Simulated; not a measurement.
Sr₃Zr₂O₇, in the lowest of the structures calculated here: I4/mmm (No. 139), tI24; a = b = 4.1221 Å, c = 20.8103 Å, α = β = γ = 90.00°; Sr 2b (0.000, 0.000, 0.500); Sr 4e (0.000, 0.000, 0.314); Zr 4e (0.000, 0.000, 0.100); O 8g (0.000, 0.500, 0.098); O 4e (0.000, 0.000, 0.200); O 2a (0.000, 0.000, 0.000). This is the parent structure with untilted octahedra, held by symmetry; in the ambient form the octahedra are tilted. Computed with PBEsol (plane waves to 420 eV, PAW, scalar-relativistic). Element references, the lowest calculated here: Zr (P6/mmm, not the ambient form), Sr (Fm-3m), O (C2/m, ferromagnetic, forced by one molecule a cell; α-O2 is antiferromagnetic); gases are represented by their molecular solids.

Problem. What formation energy of this I4/mmm form of Sr3Zr2O7 from the elements does PBEsol give?

Solution. -3.24 eV/atom.

Static energies, no anion corrections, no zero-point energy. Values are rounded to 0.01 eV/atom. The compounds carry no spin polarisation.
